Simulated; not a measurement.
Input file of a DFT run on PaFe2 with the program:

```yaml
crystal:
  lattice:
    - [-1.8192778525, 1.8192778525, 3.8817780716]
    - [1.8192778525, -1.8192778525, 3.8817780716]
    - [1.8192778525, 1.8192778525, -3.8817780716]
  atoms:
    - { symbol: Pa, position: [0.0, 0.0, 0.0], spin: -0.22 }
    - { symbol: Fe, position: [0.2760667305, 0.2760667305, 0.0], spin: 0.97 }
    - { symbol: Fe, position: [0.7239332695, 0.7239332695, 0.0], spin: 0.97 }
basis:
  ecutwfc: 420
  ecutrho_ratio: 4
kpoints:
  mp_grid: { grid: [8, 8, 8] }
hamiltonian:
  xc: pbesol
scf:
  occupations: { method: gaussian, width: 0.05 }
output:
  forces: true
  stress: true
  eigenvalues: true
  populations: true
magnetization:
  spin_polarized: true
relax:
  f_tol: 0.04
  max_steps: 40
  cell: { stress_tol: 0.4, fix: [volume] }
```

The structure was built from a prototype; whether the compound forms in it isn't claimed.

The output:

```
band count auto-derived: 32 (N_el = 45.0; filled up to band 23; 29 by the electrons, moments and atoms)
Pseudopotentials: kind: paw
Pseudopotential: Pa, paw, valence charge 13, recommended cutoff 420 eV (normal), Pa.paw
Pseudopotential: Fe, paw, valence charge 16, recommended cutoff 420 eV (normal), Fe.paw
Crystal: 3 atoms, lattice volume = 51.391 Å³
Basis set: ecut = 420 eV, 1001 PW (Γ), exchange–correlation on 64×64×64 points (8 copies of the dense FFT grid, shifted against one another)
Bands: 32, of which v1, the nominal top of the filled ones, is band 23 counted from 1 (22 counted from 0)
Symmetry: 16 space group operations
Space group: I4/mmm (ITA 139), of the structure as read, at distance tolerance 3.7e-5 Å
Magnetic group: BNS 139.531 (UNI 1191), of the structure as read, at distance tolerance 3.7e-5 Å
k-points: 59 of 512
Initial density: superposition of atomic densities (chi_scale 0.1, normalization cell)
Starting moments: Σ|m| = 2.16 μB on 3 of 3 sites
Initial wavefunctions: pseudopotential atomic-orbital guess
Functional: x = pbesol(κ = 0.804, μ = 0.12346), c = pbesol(β = 0.046)
```

```
SCF iter   1: F=—  HF=-22360.733953 eV  |F-HF|=—  |Δ(HF+E_count)|=         —  Δρ=7.09e-2 (↑4.59e-2 ↓7.09e-2)  dr2=3.32e0  dr2_m=8.29e-1  M=1.495 μB ∫|m|=2.131 μB  β_m=0.30  ethr=3.10e-3  ⟨swp⟩=5.7  Hψ=13510  notcnv=0
Mixer restart at iter 1: flushing history
SCF iter   2: F=—  HF=-22361.042780 eV  |F-HF|=—  |Δ(HF+E_count)|=   3.09e-1  Δρ=5.03e-2 (↑2.87e-2 ↓5.03e-2)  dr2=2.39e0  dr2_m=4.22e-1  M=1.513 μB ∫|m|=2.152 μB  β_m=0.56  ethr=3.10e-3  ⟨swp⟩=2.0  Hψ=5424  notcnv=0  defer=403
SCF iter   3: F=—  HF=-22363.608360 eV  |F-HF|=—  |Δ(HF+E_count)|=    2.57e0  Δρ=2.42e-2 (↑1.56e-2 ↓2.42e-2)  dr2=1.10e0  dr2_m=6.67e-2  M=1.419 μB ∫|m|=2.138 μB  β_m=0.78  ethr=3.10e-3  ⟨swp⟩=3.0  Hψ=6198  notcnv=0  defer=403
SCF iter   4: F=—  HF=-22364.357401 eV  |F-HF|=—  |Δ(HF+E_count)|=   7.49e-1  Δρ=1.08e-2 (↑1.04e-2 ↓1.08e-2)  dr2=3.35e-1  dr2_m=4.72e-4  M=1.351 μB ∫|m|=2.107 μB  β_m=0.80  ethr=2.45e-3  ⟨swp⟩=2.9  Hψ=6963  notcnv=0  defer=281
SCF iter   5: F=—  HF=-22364.334857 eV  |F-HF|=—  |Δ(HF+E_count)|=   2.25e-2  Δρ=9.89e-3 (↑9.89e-3 ↓8.55e-3)  dr2=1.48e-1  dr2_m=2.84e-4  M=1.291 μB ∫|m|=2.092 μB  β_m=0.90  ethr=7.45e-4  ⟨swp⟩=2.3  Hψ=5895  notcnv=0  defer=281
SCF iter   6: F=—  HF=-22364.372413 eV  |F-HF|=—  |Δ(HF+E_count)|=         —  Δρ=3.25e-3 (↑3.25e-3 ↓1.76e-3)  dr2=1.21e-2  dr2_m=5.16e-4  M=1.288 μB ∫|m|=2.104 μB  β_m=0.90  ethr=3.30e-4  ⟨swp⟩=2.1  Hψ=5729  notcnv=0  defer=281
Mixer restart at iter 6: flushing history
SCF iter   7: F=—  HF=-22364.380756 eV  |F-HF|=—  |Δ(HF+E_count)|=   8.34e-3  Δρ=3.07e-3 (↑3.07e-3 ↓2.94e-3)  dr2=1.22e-2  dr2_m=1.19e-5  M=1.287 μB ∫|m|=2.107 μB  β_m=0.90  ethr=2.69e-5  ⟨swp⟩=2.0  Hψ=7101  notcnv=0  defer=281
SCF iter   8: F=—  HF=-22364.379009 eV  |F-HF|=—  |Δ(HF+E_count)|=   1.75e-3  Δρ=1.09e-3 (↑1.09e-3 ↓7.50e-4)  dr2=1.94e-3  dr2_m=2.76e-5  M=1.278 μB ∫|m|=2.099 μB  β_m=0.91  ethr=2.69e-5  ⟨swp⟩=2.1  Hψ=5999  notcnv=0  defer=281
...
SCF 1 converged in 27 iterations: F = -22364.379103 eV  dr2 = 1.77e-8
SCF 2 converged in 10 iterations: F = -22364.403614 eV  dr2 = 7.94e-10
SCF 3 converged in 10 iterations: F = -22364.412143 eV  dr2 = 2.90e-8
...
SCF iter   5: F=—  HF=-22364.412157 eV  |F-HF|=—  |Δ(HF+E_count)|=  1.82e-11  Δρ=2.57e-7 (↑2.57e-7 ↓1.59e-7)  dr2=4.68e-11  dr2_m=5.10e-12  M=1.293 μB ∫|m|=2.202 μB  β_m=0.82  ethr=1.00e-12  ⟨swp⟩=1.7  Hψ=4070  notcnv=0
SCF iter   6: F=—  HF=-22364.412157 eV  |F-HF|=—  |Δ(HF+E_count)|=  1.13e-10  Δρ=1.52e-7 (↑1.52e-7 ↓9.87e-8)  dr2=2.59e-11  dr2_m=7.20e-13  M=1.293 μB ∫|m|=2.202 μB  β_m=0.91  ethr=1.00e-12  ⟨swp⟩=1.1  Hψ=3792  notcnv=0
SCF iter   7: F=-22364.412157 eV  HF=-22364.412157 eV  |F-HF|=5.68e-10  |Δ(HF+E_count)|=  1.20e-10  Δρ=4.93e-7 (↑4.53e-7 ↓4.93e-7)  dr2=6.02e-10  dr2_m=9.11e-13  M=1.293 μB ∫|m|=2.202 μB  ethr=1.00e-12  ⟨swp⟩=2.0  Hψ=9246  notcnv=0
SCF 4 converged in 7 iterations: F = -22364.412157 eV  dr2 = 6.02e-10
```

```
SCF converged after 7 iterations
Magnetization: 1.2934 μB (23.1467 up, 21.8533 down)
Absolute magnetization: 2.2022 μB (∫|ρ↑−ρ↓|, with the PAW one-centre terms)
Per-site moments (μB) at R_I (Å): [(-0.18954, 0.90601), (0.82628, 0.90601), (0.82628, 0.90601)]
Free energy (F): -22364.412157 eV
E sigma→0 (E₀):  -22364.410478 eV
Entropy (-TS):   -0.003356 eV (-1.119 meV/atom)
Fermi energy:    17.665515 eV
--- Per-component energies (eV) ---
  E_band       = -421.995627
  E_kinetic    = 967.055372
  E_local      = -5698.137414  (includes V_loc(G=0)·N_el)
  E_nonlocal   = 633.713515
  E_hartree    = 2432.634055
  E_xc         = -469.357082
  E_vxc        = -483.276556  (∫ρ·V_xc dr)
  E_paw        = -14955.848537  (= ΣΔE_a)
  E_vpaw       = -706.618531  (= ΣTr[D̂ρ^β])
  E_aug_tail   = 0.001655  (compensation charges beyond the density's cutoff)
  E_ewald      = -5274.986530
  E_core_change = 0.516166  (= ΣΔE_core)
  E_smearing   = -0.003356  (= −TS)
--- Forces (eV/Å), atoms counted from 1 ---
  atom   1  Pa     0.00000000     0.00000000     0.00000000
  atom   2  Fe     0.00000000     0.00000000     0.03013163
  atom   3  Fe     0.00000000     0.00000000    -0.03013163
--- Stress (GPa, compression-positive) ---
      -10.139292       0.000000       0.000000
        0.000000     -10.139292       0.000000
        0.000000       0.000000      -9.587804
  P = ⅓ Tr σ = -9.9555 GPa (-99.555 kbar)
--- Band table (eV; the first three rows and the last of 118) ---
  k-point 0 ↑: bands = ["-69.3123", "-69.2800", "-35.6557", "-35.6557", "-35.5224", "-35.5224", "-35.4556", "-35.4444", "-23.6412", "-0.7065", "0.0472", "0.0472", "11.1418", "13.9306", "14.8105", "15.3383", "15.5779", "15.5779", "16.0738", "16.0738", "16.2405", "16.5577", "17.2334", "17.9174", "17.9912", "18.9686", "18.9686", "19.4832", "19.5496", "19.5872", "19.5872", "20.1528"]
  k-point 1 ↑: bands = ["-69.3099", "-69.2824", "-35.6584", "-35.6352", "-35.5464", "-35.5206", "-35.4530", "-35.4450", "-23.6250", "-0.6915", "-0.1087", "-0.0864", "11.7533", "14.0068", "14.9024", "15.1595", "15.3937", "15.5399", "15.6257", "16.1209", "16.2955", "16.7398", "17.6868", "17.7448", "18.0456", "18.9011", "18.9549", "18.9801", "19.0911", "19.7921", "20.0382", "20.4098"]
  k-point 2 ↑: bands = ["-69.3041", "-69.2880", "-35.6646", "-35.6008", "-35.5850", "-35.5163", "-35.4497", "-35.4472", "-23.5859", "-0.6591", "-0.4272", "-0.3919", "13.1076", "14.2118", "14.4219", "14.9794", "15.3455", "15.4897", "15.5935", "16.0762", "16.2333", "16.7103", "17.1882", "17.9860", "18.1955", "18.6388", "18.8796", "19.2614", "19.4253", "19.8419", "20.4396", "20.5339"]
  k-point 58 ↓: bands = ["-68.3415", "-68.3082", "-34.8812", "-34.8324", "-34.5382", "-34.5382", "-34.3966", "-34.3966", "-23.7595", "-1.1807", "-0.0764", "-0.0764", "13.2456", "13.4054", "14.0377", "15.2878", "15.2878", "15.3157", "16.2265", "16.2265", "16.4691", "18.4846", "18.7033", "18.7140", "18.8221", "18.8221", "18.8878", "19.0478", "19.8718", "20.3080", "20.3080", "20.3686"]
--- Relaxed structure (3 steps of the walk, 3 accepted, 1 SCFs on fresh bases) ---
  F+E_penalty+E_count = -22364.41215660 eV   max|allowed force component| = 3.013e-2 eV/Å   (the final SCF, on the basis selected at the relaxed cell)
  cell:  # Å, volume = 51.3912 Å³
    - [-1.81828, 1.81828, 3.88606]
    - [1.81828, -1.81828, 3.88606]
    - [1.81828, 1.81828, -3.88606]
  atoms:
    - { symbol: Pa, position: [0.00000, 0.00000, 0.00000] }
    - { symbol: Fe, position: [0.28260, 0.28260, 0.00000] }
    - { symbol: Fe, position: [0.71740, 0.71740, 0.00000] }
--- Löwdin populations: 3 sites ---
  site symbol       q [e]    m [muB]
     0     Pa     13.5588    -0.4814
     1     Fe     15.6215     0.8930
     2     Fe     15.6215     0.8930
```

In short (PBEsol): energy lowered by 11.0 meV/atom, pressure -10.0 GPa, gap on the mesh zero (metallic), site spin moments Pa -0.19; Fe 0.83 μB.

It took roughly 2.3 core-minutes on a shared host.

Scalar-relativistic only: spin–orbit splittings of the heavy atoms' levels are missing. Site moments are of spin, integrated over atomic spheres. The k-mesh is coarse, so small energy differences aren't converged.
